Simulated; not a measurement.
How much do the gradients of NbCd₃ depend on the method?

Cell: a COD entry, whose atoms a relaxation with PBE at fixed cell left in place.

```
CELL_PARAMETERS angstrom
4.21500 0.00000 0.00000
0.00000 4.21500 0.00000
0.00000 0.00000 4.21500
ATOMIC_POSITIONS crystal
Nb 0.00000 0.00000 0.00000
Cd 0.00000 0.50000 0.50000
Cd 0.50000 0.00000 0.50000
Cd 0.50000 0.50000 0.00000
```

Atom numbers follow the list; atoms alike are taken as one site, whose name carries the number of the first.

First run. All values are calculated (DFT, PBE, plane waves and PAW, scalar-relativistic, 420 eV cutoff, Γ-centred 8×8×8 k-points, Fermi–Dirac smearing 0.05 eV), not measured.

```
site  atom  V_zz (10²¹ V/m²)     η
  Cd     2             11.79  0.00
```

Second run. The same atoms and settings, except that the functional is r2SCAN and the cutoff is 500 eV.

(1) Given the first result, estimate the second.

Answers

(1) 

```
site  atom   V_zz     η  change of V_zz
  Cd     2  13.25  0.00           +1.46
```

The largest change of V_zz is on Cd, from 11.79 to 13.25. In per cent, |V_zz| changes by +12 on Cd (all sites that start above 2). Sites without a gradient aren't listed.

The run finds no gap above 0.1 eV (a metal, or nearly one), so the gradients can move by 10 % or more with the k-mesh. Without spin–orbit coupling (the program notes it for Cd and Nb) the gradients can shift by some per cent, and by up to a factor of two, as the program warns.
For the first run: At this cell the PBE pressure is 7 GPa, so with PBE the cell would grow if it were relaxed.
For the second run: At this cell the principal stresses reach 5 GPa in size with r2SCAN, which can matter for small gradients.

Of two timed runs behind this (inputs of 4 atoms), the shorter took 8.2 s of wall time and the longer 17 s, on one thread of Arm Neoverse V2. Launch command: `dft run input.yaml --threads 1 --pin off --max-ram 3072MiB --backend cpu --events-out ev --progress --plain --runs-dir out`. The hosts were shared, so the times are rough. The program was a development build.
